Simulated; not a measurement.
According to DFT-PBEsol with PAW potentials, FeTe2 in the orthorhombic phase (Pnnm; Fe on 2a, Te on 4g) relaxes to a = 5.171 Å, b = 6.161 Å, c = 3.836 Å. Fe has 6 nearest neighbours from 2.52 Å (octahedral). Against the elements it lies at -0.26 eV/atom, with no fitted shifts.

The Kohn–Sham gap is 0.02 eV (indirect). The screened hybrid HSE06 puts the gap at 1.08 eV. The hole mass is 0.25, 0.46, 0.71 mₑ (principal values).

An equation-of-state fit gives a bulk modulus of 110 GPa.

The first step of the workflow began from a Materials Project structure, measured or hypothetical; the Crystallography Open Database files this formula in space group No. 58, but the cells were not matched. Its standing as an ambient phase is unchecked. The PBEsol relaxation kept the symmetry of its start; whether a distortion lowers the energy is not shown. The run is not spin-polarised. The references are the lowest solids computed at this level, not always the standard phases. Scalar-relativistic: spin–orbit coupling is off unless named, which matters more the heavier the elements.

Potentials: the later of the program's two PAW sets.
